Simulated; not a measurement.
Computed with an electronic-structure code, DFT PBE, scalar-relativistic, plane waves, PAW. All cells share a 420 eV cutoff and Γ-centred k meshes spaced at most about 0.3 Å⁻¹ (about 0.25 or finer for metals, 2π included). No spin polarisation.

These are static total energies at zero pressure.

Two forms of Cu2Sb3 were relaxed alike.

A.

```xyz
5
Lattice="6.4256 0.0000 0.0000 -3.2128 5.5647 0.0000 0.0000 0.0000 4.0248" Properties=species:S:1:pos:R:3 pbc="T T T"
Cu    0.0000    3.7098    2.0124
Cu    3.2128    1.8549    2.0124
Sb    3.2128    0.0000    0.0000
Sb   -1.6064    2.7823    0.0000
Sb    1.6064    2.7823    0.0000
```

B.

```xyz
10
Lattice="6.3198 0.0000 0.0000 0.0000 6.3198 0.0000 0.0000 0.0000 6.3198" Properties=species:S:1:pos:R:3 pbc="T T T"
Cu    1.5799    1.5799    1.5799
Cu    1.5799    4.7398    4.7398
Cu    4.7398    4.7398    1.5799
Cu    4.7398    1.5799    4.7398
Sb    0.0000    3.1599    3.1599
Sb    0.0000    3.1599    0.0000
Sb    3.1599    0.0000    3.1599
Sb    0.0000    0.0000    3.1599
Sb    3.1599    0.0000    0.0000
Sb    3.1599    3.1599    0.0000
```

**Question.** Which is lower in energy, and by how much?

**Answer.** B is lower, by 123 meV/atom. A has space group P6/mmm (No. 191), 28.8 Å³/atom and no gap on its mesh; B has space group Pn-3m (No. 224), 25.2 Å³/atom and no gap. The denser one is the lower, and pressure would at first widen the difference. Even the lower one lies +0.16 eV/atom against the reference forms of the elements (uncorrected), so neither is stable at this level. In A, around Cu lie 6 Sb at 2.74 Å; Sb is surrounded by 4 Cu at 2.74 Å and 4 Sb at 3.21 Å. In B, around Cu lie 6 Sb at 2.74 Å; Sb has 4 Cu at 2.74 Å and 4 Sb at 3.16 Å. Both come from invented guesses.

Spin–orbit coupling, which can matter for Sb, is left out. Cells relaxed within their symmetry can be saddle points.
